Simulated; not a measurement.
One crystal and one scan (scan of one atom of the cell) at two levels, PBE (plane waves to 420 eV, PAW, scalar-relativistic) and r2SCAN (plane waves to 500 eV, PAW, scalar-relativistic), each from its own relaxed cell and both on an 8×8×8 k mesh. The cell shown is that of PBE.

Relaxed GeTe (alpha-GeTe type, space group R3m):

```
GeTe
1.0
    2.11331     1.22012     3.63992
   -2.11331     1.22012     3.63992
    0.00000    -2.44024     3.63992
Ge Te
1 1
Direct
  0.23423   0.23423   0.23423
  0.76577   0.76577   0.76577
```

Scan: atom 1 (Ge, nearest neighbour Te at 2.852 Å; its periodic images, 4.2 Å or more away, move with it) is displaced along Cartesian z, direction (0.000, 0.000, 1.000) in Cartesian axes, by s. The other atoms stay. Each scan has 11 evenly spaced points, out to 0.86 Å either way in PBE but only to 0.28 Å in r2SCAN, so PBE's force constant rests on coarser steps in an anharmonic well.

E stands for the smeared free energy. GeTe was relaxed with its symmetry unable to fall. Spin-orbit coupling is left out, though Te is heavy. As the smearing reaches across the gap at some points, energies and forces of such displacements shift with the k mesh and the smearing. Percentages come from the unrounded values.

Results of PBE:

| Item | Value |
|---|---|
| Lattice constant a (Å) | 4.227 |
| Lattice constant c (Å) | 10.92 |
| Relaxed volume (Å³/atom) | 28.16 |
| Force constant k = d²E/ds² at s = 0 (finite differences) (eV/Å²) | 3.20 |
| Zone-centre optical wavenumber from k (cm⁻¹) | 137 |

Question: What does r2SCAN give for the same quantities?

Answer: 
```
quantity                                                          r2SCAN     PBE − r2SCAN
----------------------------------------------------------------  ------  ---------------
Lattice constant a (Å)                                             4.187  +0.040 (+0.9 %)
Lattice constant c (Å)                                             11.06   -0.14 (-1.3 %)
Relaxed volume (Å³/atom)                                           27.99   +0.17 (+0.6 %)
Force constant k = d²E/ds² at s = 0 (finite differences) (eV/Å²)    4.32    -1.12 (-26 %)
Zone-centre optical wavenumber from k (cm⁻¹)                         159      -22 (-14 %)
```

PBE gives the higher value for: lattice constant a; relaxed volume. PBE gives the lower value for: lattice constant c; force constant k = d²E/ds² at s = 0; zone-centre optical wavenumber from k. Neither level is exact: the differences in the cell show how much it hangs on the functional, while those in the force constant and wavenumber also hold the effect of the unequal steps.

(A displaced cell: forces are minus the slopes of the energy, force constants its curvatures, and phonons follow from these.)
